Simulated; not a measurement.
Relaxed candidate structures of GaC:

A. F-43m (No. 216), cF8, zinc blende type; a = 4.694 Å, b = 4.694 Å, c = 4.694 Å, α = 90.00°, β = 90.00°, γ = 90.00°; C 4d (0.750, 0.750, 0.750); Ga 4a (0.000, 0.000, 0.000)

B. Fm-3m (No. 225), cF8, rock salt type; a = 4.397 Å, b = 4.397 Å, c = 4.397 Å, α = 90.00°, β = 90.00°, γ = 90.00°; C 4a (0.000, 0.000, 0.000); Ga 4b (0.500, 0.500, 0.500)

**Question.** Rank these by energy per atom (lowest first), as PBE (plane waves to 420 eV, PAW, scalar-relativistic) gives it.

**Answer.** A (reference, the lowest among the structures calculated here), B (+0.24 eV/atom)

Each run could gain symmetry but not lose that of its start, so entries can be saddle points. All of these are generated cells (placed on structure types, drawn at random, substituted or restacked) that were not matched to a known phase here. The real structure of this composition may not be among these, and whether this composition forms is not checked here. Energies are at zero temperature and pressure, without zero-point motion. No spin polarisation in the result. The relaxed primitive cell holds an odd number of electrons. A magnetic state may lie lower.
